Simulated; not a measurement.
**TiAl3-type PaAl3**

Computed with an electronic-structure code (plane waves, PAW, 420 eV cutoff): LDA, scalar-relativistic, collinear spin, Γ-centred 10×10×10 mesh, 0.05 eV Gaussian smearing. The datasets are the program's generated set soft_2.

```
Pa Al
1.0
    -2.09751    2.09751    4.38612
     2.09751   -2.09751    4.38612
     2.09751    2.09751   -4.38612
Pa Al
1 3
Direct
  0.00000 0.00000 0.00000
  0.50000 0.50000 0.00000
  0.75000 0.25000 0.50000
  0.25000 0.75000 0.50000
```

The cell came from substitution into a structure type; no database entry of this phase was matched, which doesn't show that none exists.

Magnetic state: non-magnetic, site spin moments none.

The cell is relaxed to zero pressure at this level.

The cell has space group I4/mmm (read at 0.01 Å). In it the stress is -0.02, -0.02, 0.04, 0.00, 0.00, 0.00 GPa and the largest force component 0.000 eV/Å. Each change below starts from this cell, without further relaxation. Stress is in GPa, positive in compression, in the order xx, yy, zz, yz, xz, xy; energies are counted from the cell above and are free energies with the smearing's entropy, which match forces and stress in a metal.

**Question.** What happens when atom 4 (Al) is moved by 0.08 Å along y?

**Answer.** The energy changes by 11.4 meV per cell, and the force on it along the shift is -0.285 eV/Å (−F/u = 3.57 eV/Å²). Stress: 0.02, 0.09, 0.12, 0.73, 0.00, 0.00.
```
atom  Fx (eV/Å)      Fy      Fz
 Pa1      0.000   0.190   0.021
 Al2      0.000   0.039  -0.010
 Al3      0.000   0.056   0.004
 Al4      0.000  -0.285  -0.015
```
In a harmonic crystal the energy would rise by −½F·u = ½ × 3.57 × 0.08² eV = 11.4 meV, which matches.

**Question.** What stress follows from an engineering strain of 3 % in xz, atoms carried along?

**Answer.** 0.13, -0.03, 0.06, 0.00, -1.94, 0.00 GPa; the energy changes by 14.0 meV per cell.
| atom | Fx (eV/Å) | Fy | Fz |
| --- | --- | --- | --- |
| Pa1 | 0.000 | 0.000 | 0.000 |
| Al2 | 0.000 | 0.000 | 0.000 |
| Al3 | 0.130 | 0.000 | -0.010 |
| Al4 | -0.130 | 0.000 | 0.010 |
The change of the stress over the strain gives a clamped-atom stiffness of about 65 GPa for this component.
In a harmonic crystal the energy would rise by V(½Cε² − σ₀ε), with σ₀ the stress of the unstrained cell, = 14.0 meV, which matches.

These numbers lack spin–orbit coupling. The run wasn't fully tested for a lower electronic state. The starting moments died out; a magnetic state reached from other starts isn't excluded.

Time and hardware: 3 timed runs behind this (inputs of 4 atoms) needed 22 to 27 s of wall time each, on 4 threads (processor not recorded). Launch command: `dft run input.yaml --threads 4 --pin off --max-ram 4096MiB --backend cpu --events-out ev --progress --plain --runs-dir out`. The program was a development build.
